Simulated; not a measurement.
Y5Si3 in space group P6_3/mcm (No. 193; Y on 6g, Y on 4d, Si on 6g) under volume change, PBEsol in a plane-wave PAW code, shape and atoms relaxed at each volume.

```csv
V (Å³/atom),E − E(relaxed) (meV/atom),P (GPa)
21.717,53.9,8.67
22.433,22.8,5.36
23.148,5.4,2.48
23.864,0.0,0.00
24.580,4.9,-2.15
25.296,18.7,-4.00
26.012,40.3,-5.59
```

**Question.** What does a third-order Birch–Murnaghan fit give for V₀, B₀ and B′?

**Answer.** V₀ = 23.87 Å³/atom, B₀ = 76.7 GPa, B′ = 3.9.

The first step of the workflow began from a Materials Project structure, measured or hypothetical; the Crystallography Open Database copy checked does not list it. Its standing as an ambient phase is unchecked. Symmetry was held in the PBEsol relaxation; whether a distortion lowers the energy is not shown. The run is not spin-polarised.

Potentials: the later of the program's two PAW sets.
